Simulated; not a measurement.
# Structure search for HfBiH2

All numbers below come from DFT PBE, scalar-relativistic, plane waves, PAW. All cells share a 420 eV cutoff and Γ-centred k meshes spaced at most about 0.3 Å⁻¹ (about 0.25 or finer for metals, 2π included). No spin polarisation.

Energies over the elements count from the elements' standard structures at the same level (H₂ as a molecule), with no fitted energy shifts.

All energies are static (0 K, no zero-point motion). Larger cells and other orderings weren't all tried, so the list isn't exhaustive. These runs have no spin–orbit coupling, which can matter for Bi and Hf. With hydrogen, zero-point motion can shift formation energies by some tens of meV/atom.

Invented guesses were relaxed alike, and ends that match in structure were merged. ΔE counts from the first row. Coordination counts H atoms around Bi and Hf (those within 1.25 times the shortest such distance or 1.15 times the sum of covalent radii; the shortest distance is added where it is long for a bond). The ends were matched against large subsets of the Crystallography Open Database and the Materials Project, so a missing match doesn't prove that a structure is unreported.

```tsv
#	reached from	type and space group	atoms	Å³/atom	coordination	ΔE (meV/atom)	gap on mesh (eV)	in databases
1	Ti2CS type (P6_3/mmc)	P6_3/mmc (No. 194)	8	14.0	Hf 6, Bi 8 from 3.1 Å	0	0.00	no match
2	BiPt2Pb type (P-6m2)	P-6m2 (No. 187)	4	14.6	Hf 6, Bi 6 from 2.9 Å	194	0.00	no match
3	HfInPd2 type (P4/mmm)	P4/mmm (No. 123)	4	14.7	Hf 8, Bi 8 from 3.2 Å	303	0.00	no match
4	LiAgO2 type (Pmmm)	Pmmm (No. 47)	4	16.0	Hf 4, Bi 4	398	0.00	no match
5	random cell	P6/mmm (No. 191)	4	19.0	Hf 2, Bi 2	738	0.00	no match
6	MnGaNi2 type (P4/mmm)	P4/mmm (No. 123)	4	14.5	Hf 8, Bi 8 from 2.7 Å	800	0.00	no match
```

The lowest: Space group P6_3/mmc (No. 194), hexagonal, a = 3.467 Å, c = 10.777 Å. Around Hf lie 6 H at 2.04 Å and 6 Bi at 3.36 Å; Bi is surrounded by 8 H at 3.06–3.08 Å, 6 Hf at 3.36 Å and 6 Bi at 3.47 Å; H has 3 Hf at 2.04 Å, 3 H at 2.14 Å and 4 Bi at 3.06–3.08 Å. Its energy over the elements is −0.17 eV/atom. Whether it is stable depends on the other phases of the system, which aren't compared here. An observed structure of this formula, if there is one, may be missing.

```xyz
8
Lattice="3.4666 0.0000 0.0000 -1.7333 3.0022 0.0000 0.0000 0.0000 10.7772" Properties=species:S:1:pos:R:3 pbc="T T T"
Hf    0.0000    0.0000    5.3886
Hf    0.0000    0.0000    0.0000
Bi    1.7333    1.0007    2.6943
Bi    0.0000    2.0015    8.0829
H     0.0000    2.0015    5.0055
H     1.7333    1.0007   10.3941
H     1.7333    1.0007    5.7717
H     0.0000    2.0015    0.3831
```

The second: Space group P-6m2 (No. 187), hexagonal, a = 3.276 Å, c = 6.287 Å. Hf has 6 H at 2.11 Å; Bi has 6 H at 2.90 Å and 6 Bi at 3.28 Å; around H lie 1 H at 1.89 Å, 3 Hf at 2.11 Å and 3 Bi at 2.90 Å. Counting H atoms around Bi and Hf, the first has Hf 6, Bi 8 from 3.1 Å and the second has Hf 6, Bi 6 from 2.9 Å. Cells relaxed within their symmetry can be saddle points. Some structure types and database cells were kept out of the candidates from the start, so a known form may be missing.
